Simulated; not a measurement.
Data:

LiCl:
```yaml
crystal:
  lattice:
    - [3.79880, 0.00000, 0.00000]
    - [-1.89940, 3.28986, 0.00000]
    - [0.00000, 0.00000, 6.04132]
  atoms:
    - { symbol: Li, position: [0.66667, 0.33333, 0.87878] }
    - { symbol: Li, position: [0.33333, 0.66667, 0.37878] }
    - { symbol: Cl, position: [0.66667, 0.33333, 0.49622] }
    - { symbol: Cl, position: [0.33333, 0.66667, 0.99622] }
```

This is the LDA-relaxed structure.

**Question.** All from DFT-LDA with PAW potentials, unless another level is named. Give the largest static χ(2) component.

**Answer.** 1.8 pm/V.

**Question.** And the static dielectric constant ε0 (ions relaxed, cell fixed)?

**Answer.** 4.27 (xx = yy), 4.63 (zz).

**Question.** Next, the Born charges (a third of the trace)?

**Answer.** Li +0.99, Cl -0.99 e.

Space group P6_3mc (wurtzite). The first step of the workflow began from a Materials Project structure, measured or hypothetical; the Crystallography Open Database copy checked does not list it. It is not the phase usual at ambient conditions (space group No. 225). The LDA relaxation kept the symmetry of its start; phonons on a q-mesh show no instability.

Potentials: the later of the program's two PAW sets.
